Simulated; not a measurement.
A starting guess for CoAs:

```yaml
crystal:
  lattice:
    - [3.78068, 0.00000, 0.00000]
    - [-1.89034, 3.27416, 0.00000]
    - [0.00000, 0.00000, 5.26934]
  atoms:
    - { symbol: Co, position: [0.00000, 0.00000, 0.00000] }
    - { symbol: Co, position: [0.00000, 0.00000, 0.50000] }
    - { symbol: As, position: [0.33333, 0.66667, 0.25000] }
    - { symbol: As, position: [0.66667, 0.33333, 0.75000] }
```

Spin-polarised; directions of the starting spins, atom by atom: ↑ ↓ 0 0.

Question: What pressure does DFT-PBEsol with PAW potentials find here?

Answer: -23.5 GPa.

Question: Cell and atoms are relaxed under the start's symmetry. What changes?

Answer: The volume shrinks by 19.1 % and the energy changes by -281 meV/atom; space group P6_3/mmc. Structure at the end of this first relaxation, on a coarse k-mesh:
```yaml
crystal:
  lattice:
    - [3.50918, 0.00000, 0.00000]
    - [-1.75459, 3.03904, 0.00000]
    - [0.00000, 0.00000, 4.95093]
  atoms:
    - { symbol: Co, position: [0.00000, 0.00000, 0.00000] }
    - { symbol: Co, position: [0.00000, 0.00000, 0.50000] }
    - { symbol: As, position: [0.33333, 0.66667, 0.25000] }
    - { symbol: As, position: [0.66667, 0.33333, 0.75000] }
```

The start of the workflow was typed in or built on a structure type; neither database checked (COD, Materials Project) lists it. COD files the formula under space group No. 63. Its standing as an ambient phase is unchecked. The cell was relaxed with PBEsol under the symmetry of its start; whether a distortion lowers the energy is not shown. The workflow began spin-polarised and lost its moments.

Potentials: the later of the program's two PAW sets.
